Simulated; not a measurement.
AlN:
```cif
data_Al2N2
_chemical_formula_sum 'Al2 N2'
_space_group_name_H-M_alt 'P63/mmc'
_space_group_IT_number 194
_space_group_name_Hall '-P 6c 2c'
_cell_length_a 3.29235
_cell_length_b 3.29235
_cell_length_c 4.13695
_cell_angle_alpha 90.000
_cell_angle_beta 90.000
_cell_angle_gamma 120.000
loop_
_atom_site_label
_atom_site_type_symbol
_atom_site_symmetry_multiplicity
_atom_site_Wyckoff_symbol
_atom_site_fract_x
_atom_site_fract_y
_atom_site_fract_z
_atom_site_occupancy
Al1 Al 2 d 0.66667 0.33333 0.25000 1
N1 N 2 c 0.33333 0.66667 0.25000 1
```

Relaxed at zero pressure with r²SCAN in a plane-wave PAW code.

Q: The volume is lowered by 6 % and shape and atoms relax at that volume. What pressure results, and how do the axes share the change?

A: 15.6 GPa; a -1.8 %, b -1.8 %, c -2.6 %; the energy rises by 27 meV/atom.

Q: The gap sampled on the k-mesh is 4.03 eV before. And after?

A: 4.52 eV.

Q: Give the new structure.

A: 
Space group P6₃/mmc (No. 194); a = b = 3.2347 Å, c = 4.0287 Å, α = β = 90.00°, γ = 120.00°

```csv
atom,site,symmetry,x,y,z
Al,2d,-6m2,0.6667,0.3333,0.2500
N,2c,-6m2,0.3333,0.6667,0.2500
```

The phase is kept; no other phase was compared at this pressure.

Space group P6_3/mmc. The first step of the workflow began from a Materials Project structure, measured or hypothetical; the Crystallography Open Database copy checked does not list it. It is not the phase usual at ambient conditions (wurtzite, space group No. 186). Symmetry was held in the r²SCAN relaxation; whether a distortion lowers the energy is not shown.

Potentials: the later of the program's two PAW sets.
